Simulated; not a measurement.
With plane-wave PAW PBEsol, CdSnN2 in the trigonal phase (R-3m; Cd on 3a, Sn on 3b, N on 6c) relaxes to a = 3.250 Å, c = 16.577 Å. Cd has 6 nearest neighbours from 2.44 Å (octahedral); Sn has 6 nearest neighbours from 2.23 Å (octahedral); N has 6 nearest neighbours from 2.23 Å (octahedral). Against the elements it lies at 0.27 eV/atom, with no fitted shifts.

Electronic character: no gap, with almost no states at the Fermi level (zero-gap or semimetallic). Gap from PBEsol with spin–orbit coupling: none (metallic).

The bulk modulus is 165 GPa. The highest mode at Γ lies at 526 cm^-1.

The start of the workflow was typed in or built on a structure type; neither database checked (COD, Materials Project) lists it. Its standing as an ambient phase is unchecked. The cell was relaxed with PBEsol under the symmetry of its start; whether a distortion lowers the energy is not shown. Its formation energy is positive at this level, so the cell may be metastable or incomplete. As this level gives no gap, phonon frequencies hold no LO–TO term and depend on the k-mesh and smearing (Fermi–Dirac, 0.1 eV here). The references are the lowest solids computed at this level, not always the standard phases (solids in place of the gases). Scalar-relativistic: spin–orbit coupling is off unless named, which matters more the heavier the elements.

Potentials: the later of the program's two PAW sets.
